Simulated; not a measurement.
## Calculated with an electronic-structure code: ZrAs2, vacancy hop by nudged elastic band

The input file (plane waves):

```yaml
crystal:
  lattice:
    - [6.85850075, 0.0, 0.0]
    - [0.0, 9.10332102, 0.0]
    - [0.0, 0.0, 7.44037914]
  atoms:
    - { symbol: Zr, position: [0.22570819, 0.83994199, 0.12403724] }
    - { symbol: Zr, position: [0.77763891, 0.15712131, 0.37335189] }
    - { symbol: Zr, position: [0.72638986, 0.65874117, 0.12478741] }
    - { symbol: Zr, position: [0.27014283, 0.34196156, 0.37472911] }
    - { symbol: As, position: [0.08183532, 0.14958936, 0.12378281] }
    - { symbol: As, position: [0.91989336, 0.85026803, 0.37082057] }
    - { symbol: As, position: [0.57908627, 0.35244004, 0.1193394] }
    - { symbol: As, position: [0.41531281, 0.64681651, 0.38033126] }
    - { symbol: As, position: [0.11767078, 0.53965772, 0.12192416] }
    - { symbol: As, position: [0.87731907, 0.46091317, 0.37450389] }
    - { symbol: As, position: [0.62734578, 0.959059, 0.12838137] }
    - { symbol: As, position: [0.38036189, 0.04532749, 0.37227518] }
    - { symbol: Zr, position: [0.22452761, 0.84232251, 0.62534337] }
    - { symbol: Zr, position: [0.77147572, 0.15751353, 0.87546224] }
    - { symbol: Zr, position: [0.2776634, 0.34459884, 0.87649561] }
    - { symbol: As, position: [0.08081082, 0.1499103, 0.62286557] }
    - { symbol: As, position: [0.91634498, 0.85344328, 0.87426753] }
    - { symbol: As, position: [0.57922754, 0.34855217, 0.62410762] }
    - { symbol: As, position: [0.42168362, 0.64619251, 0.87598698] }
    - { symbol: As, position: [0.12324119, 0.53853344, 0.62333733] }
    - { symbol: As, position: [0.87305057, 0.4574797, 0.87368085] }
    - { symbol: As, position: [0.62328985, 0.95884836, 0.62235053] }
    - { symbol: As, position: [0.37693428, 0.04341393, 0.87552852] }
kpoints:
  mp_grid: { grid: [2, 2, 2] }
magnetization:
  spin_polarized: false
scf:
  occupations: { method: gaussian, width: 0.1 }
hamiltonian:
  pseudopotentials: { kind: paw }
  xc: lda
basis:
  ecutwfc: 420
neb:
  images: 5
  relax_end_points: true
  climbing: true
  f_tol: 0.05
  max_iterations: 40
  order_check: false
  final_atoms:
    - { symbol: Zr, position: [0.22570819, 0.83994199, 0.12403724] }
    - { symbol: Zr, position: [0.77763891, 0.15712131, 0.37335189] }
    - { symbol: Zr, position: [0.72594869, 0.66091226, -0.37447915] }
    - { symbol: Zr, position: [0.27014283, 0.34196156, 0.37472911] }
    - { symbol: As, position: [0.08183532, 0.14958936, 0.12378281] }
    - { symbol: As, position: [0.91989336, 0.85026803, 0.37082057] }
    - { symbol: As, position: [0.57908627, 0.35244004, 0.1193394] }
    - { symbol: As, position: [0.41531281, 0.64681651, 0.38033126] }
    - { symbol: As, position: [0.11767078, 0.53965772, 0.12192416] }
    - { symbol: As, position: [0.87731907, 0.46091317, 0.37450389] }
    - { symbol: As, position: [0.62734578, 0.959059, 0.12838137] }
    - { symbol: As, position: [0.38036189, 0.04532749, 0.37227518] }
    - { symbol: Zr, position: [0.22452761, 0.84232251, 0.62534337] }
    - { symbol: Zr, position: [0.77147572, 0.15751353, 0.87546224] }
    - { symbol: Zr, position: [0.2776634, 0.34459884, 0.87649561] }
    - { symbol: As, position: [0.08081082, 0.1499103, 0.62286557] }
    - { symbol: As, position: [0.91634498, 0.85344328, 0.87426753] }
    - { symbol: As, position: [0.57922754, 0.34855217, 0.62410762] }
    - { symbol: As, position: [0.42168362, 0.64619251, 0.87598698] }
    - { symbol: As, position: [0.12324119, 0.53853344, 0.62333733] }
    - { symbol: As, position: [0.87305057, 0.4574797, 0.87368085] }
    - { symbol: As, position: [0.62328985, 0.95884836, 0.62235053] }
    - { symbol: As, position: [0.37693428, 0.04341393, 0.87552852] }
```

Run with:

```bash
dft run input.yaml --threads 4 --pin off --max-ram 8192MiB --backend cpu --events-out ev --progress --plain --runs-dir out
```

Origin of the cell: a database entry, scaled a little.

The cell is 1×1×2 cells of ZrAs2 with one Zr taken out; atom 3 (Zr) hops into the empty site, 3.71 Å away before the end points are relaxed. All atoms were shaken by about 0.02 Å first.

Output (shortened):

```
Warning: neb: disabling space-group detection — the band's intermediate images generally break the endpoint symmetry, so no spatial operation reduces the k-mesh or symmetrises the density, ex […]
Pseudopotentials: kind: paw
Pseudopotential: Zr, paw, valence charge 12, recommended cutoff 420 eV (normal), Zr.paw
Pseudopotential: As, paw, valence charge 15, recommended cutoff 420 eV (normal), As.paw
Functional definition: SPW92
  exchange = slater_x
  correlation = pw_c
parallel-image band execution: 4 concurrent image workers
NEB image 0
Crystal: 23 atoms, lattice volume = 464.541 Å³
Basis set: ecut = 420 eV, 9093 PW (Γ)
Bands: 195, of which v1, the nominal top of the filled ones, is band 162 counted from 1 (161 counted from 0)
Symmetry: 1 space group operations
k-points: 8
[… 6 lines left out …]
Initial density: superposition of atomic densities (neutral atoms: chi_scale 0, normalization atom), corrected by the library's trained network
Functional: x = slater, c = lda
SCF iter   1: F=—  HF=-104938.241950 eV  Δρ=6.35e-3  dr2=1.51e-1  defer=7
SCF iter   2: F=—  HF=-104938.228637 eV  Δρ=2.95e-3  dr2=1.25e-1  defer=115
SCF iter   3: F=—  HF=-104938.204290 eV  Δρ=9.13e-4  dr2=1.21e-2  defer=115
[… 3 lines left out …]
SCF iter   7: F=—  HF=-104938.202108 eV  Δρ=1.14e-5  dr2=9.35e-7  defer=21
SCF iter   8: F=—  HF=-104938.202108 eV  Δρ=4.04e-6  dr2=2.10e-7  defer=21
SCF iter   9: F=-104938.202107 eV  HF=-104938.202108 eV  Δρ=1.40e-6  dr2=1.58e-8
NEB iter   1: max|band force component| = 1.147e1 eV/Å  barrier→ = 8.3240 eV  barrier← = 8.3240 eV  Δτ_max = 0.2000 Å  (69 SCF iters)
NEB iter   2: max|band force component| = 4.394e0 eV/Å  barrier→ = 5.1870 eV  barrier← = 5.1870 eV  Δτ_max = 0.1760 Å  (45 SCF iters)
NEB iter   3: max|band force component| = 1.518e0 eV/Å  barrier→ = 3.8199 eV  barrier← = 3.8200 eV  Δτ_max = 0.1213 Å  (43 SCF iters)
NEB iter   4: max|band force component| = 6.411e-1 eV/Å  barrier→ = 3.4387 eV  barrier← = 3.4387 eV  Δτ_max = 0.0728 Å  (43 SCF iters)
NEB iter   5: max|band force component| = 4.552e-1 eV/Å  barrier→ = 3.3673 eV  barrier← = 3.3673 eV  CI = image 3  Δτ_max = 0.0656 Å  (40 SCF iters)
NEB iter   6: max|band force component| = 2.341e-1 eV/Å  barrier→ = 3.3333 eV  barrier← = 3.3333 eV  CI = image 3  Δτ_max = 0.0956 Å  (38 SCF iters)
NEB iter   7: max|band force component| = 2.093e-1 eV/Å  barrier→ = 3.3043 eV  barrier← = 3.3043 eV  CI = image 3  Δτ_max = 0.0639 Å  (38 SCF iters)
NEB iter   8: max|band force component| = 2.317e-1 eV/Å  barrier→ = 3.2857 eV  barrier← = 3.2857 eV  CI = image 3  Δτ_max = 0.0318 Å  (35 SCF iters)
NEB iter   9: max|band force component| = 1.952e-1 eV/Å  barrier→ = 3.2773 eV  barrier← = 3.2773 eV  CI = image 3  Δτ_max = 0.0635 Å  (33 SCF iters)
NEB iter  10: max|band force component| = 1.611e-1 eV/Å  barrier→ = 3.2628 eV  barrier← = 3.2629 eV  CI = image 3  Δτ_max = 0.1270 Å  (33 SCF iters)
[… 5 lines left out …]
NEB iter  16: max|band force component| = 2.193e-1 eV/Å  barrier→ = 3.1162 eV  barrier← = 3.1162 eV  CI = image 3  Δτ_max = 0.1269 Å  (36 SCF iters)
NEB iter  17: max|band force component| = 1.338e-1 eV/Å  barrier→ = 3.1069 eV  barrier← = 3.1069 eV  CI = image 3  Δτ_max = 0.1969 Å  (35 SCF iters)
NEB iter  18: max|band force component| = 2.698e-1 eV/Å  barrier→ = 3.1221 eV  barrier← = 3.1221 eV  CI = image 3  Δτ_max = 0.1002 Å  (36 SCF iters)
NEB iter  19: max|band force component| = 1.209e-1 eV/Å  barrier→ = 3.1057 eV  barrier← = 3.1057 eV  CI = image 3  Δτ_max = 0.1981 Å  (34 SCF iters)
NEB iter  20: max|band force component| = 1.729e-1 eV/Å  barrier→ = 3.1127 eV  barrier← = 3.1128 eV  CI = image 3  Δτ_max = 0.1989 Å  (36 SCF iters)
NEB iter  21: max|band force component| = 5.516e-2 eV/Å  barrier→ = 3.1007 eV  barrier← = 3.1007 eV  CI = image 3  Δτ_max = 0.1983 Å  (36 SCF iters)
NEB iter  22: max|band force component| = 6.440e-2 eV/Å  barrier→ = 3.1054 eV  barrier← = 3.1054 eV  CI = image 3  Δτ_max = 0.1000 Å  (36 SCF iters)
NEB iter  23: max|band force component| = 7.120e-2 eV/Å  barrier→ = 3.1008 eV  barrier← = 3.1008 eV  CI = image 3  Δτ_max = 0.0996 Å  (34 SCF iters)
NEB iter  24: max|band force component| = 7.091e-2 eV/Å  barrier→ = 3.0985 eV  barrier← = 3.0985 eV  CI = image 3  Δτ_max = 0.0500 Å  (34 SCF iters)
NEB iter  25: max|band force component| = 3.436e-2 eV/Å  barrier→ = 3.0979 eV  barrier← = 3.0979 eV  CI = image 3  Δτ_max = 0.0000 Å  (32 SCF iters)
--- NEB band (7 images, 25 band iterations, 943 SCF iterations, 91 more in tests of the images' electronic states and relaxations of end points) ---
  forward barrier  = 3.097876 eV
  backward barrier = 3.097890 eV
  lagrangian_above_aufbau_ev (what the smearing adds, to first order; not taken off the barriers): saddle image -0.020030 eV, end points -0.020501 and -0.020660 eV
  climbing image's point = of an order that was not read
  energies are F+E_penalty+E_count in eV, relative to image 0
  image     s (Å)  Δ vs image 0  max|band force component| (eV/Å)
      0    0.0000      0.000000                                 —
      1    0.8350      1.041031                          5.679e-3
      2    1.6699      2.860113                          6.598e-3
  *   3    2.5047      3.097876                          3.436e-2
      4    3.3398      2.859500                          2.124e-2
      5    4.1748      1.038720                          1.105e-2
      6    5.0098     -0.000014                                 —
```

The converged band:

```
image  path over all atoms (Å)  ΔF (eV)  Zr x     y  z (Å)
    0                     0.00    0.000  5.00  6.00   0.92
    1                     0.83    1.041  4.95  6.19   0.43
    2                     1.67    2.860  4.83  6.48  -0.27
    3                     2.50    3.098  4.68  6.82  -0.93
    4                     3.34    2.860  4.83  6.48  -1.60
    5                     4.17    1.039  4.95  6.19  -2.31
    6                     5.01    0.000  5.00  6.00  -2.80
```

Highest image (3), forces in eV/Å:

```xyz
23
Lattice="6.859 0.000 0.000 0.000 9.103 0.000 0.000 0.000 7.440" Properties=species:S:1:pos:R:3:forces:R:3 pbc="T T T" image=3
Zr    1.707    7.599    0.960   -0.004   -0.018   -0.009
Zr    5.330    1.477    2.784    0.003    0.006    0.003
Zr    4.679    6.821   -0.935   -0.012   -0.008   -0.003
Zr    1.840    3.029    2.785   -0.015    0.031   -0.007
As    0.598    1.258    0.956    0.018    0.016   -0.003
As    6.455    7.906    2.783   -0.024   -0.011    0.001
As    3.885    2.997    0.919    0.012   -0.002   -0.010
As    2.670    5.766    2.784    0.017    0.006    0.002
As    0.710    4.908    1.007    0.002   -0.005   -0.009
As    5.887    4.199    2.786    0.000    0.004    0.001
As    4.455    8.582    1.039    0.016    0.029    0.023
As    2.678    0.345    2.782   -0.011   -0.006   -0.006
Zr    1.709    7.599    4.608   -0.018   -0.020    0.011
Zr    5.286    1.513    6.505    0.015   -0.020    0.006
Zr    1.810    2.995    6.505   -0.024    0.021    0.000
As    0.601    1.257    4.614    0.001    0.013    0.004
As    6.772    8.282    6.501   -0.017   -0.029    0.001
As    3.884    2.997    4.651    0.013    0.005    0.009
As    2.436    5.675    6.506    0.005   -0.008   -0.003
As    0.710    4.909    4.564    0.000   -0.010    0.007
As    5.923    4.260    6.506   -0.005   -0.002   -0.003
As    4.446    8.589    4.534    0.034    0.010   -0.017
As    2.801    0.302    6.504   -0.007   -0.002    0.004
```

Barrier of this path: 3.10 eV forwards, 3.10 eV backwards, after 25 band iterations.

Caveats: no moments, though an odd count or open d shells may carry them; the k mesh is coarse if the cell is a metal; a small cell with a neutral vacancy and no spin, whose shape can make like sites unlike; the cell is held at a rescaled volume, and strain moves barriers; the hop was drawn among near neighbours and need not be the easiest path; few images and a loose tolerance, and neither the top nor the ends were tested for their order.

Time: 42 min on 4 threads of Arm Neoverse V1, with other jobs on the host, peak memory 4 GiB, from the program's own first density.
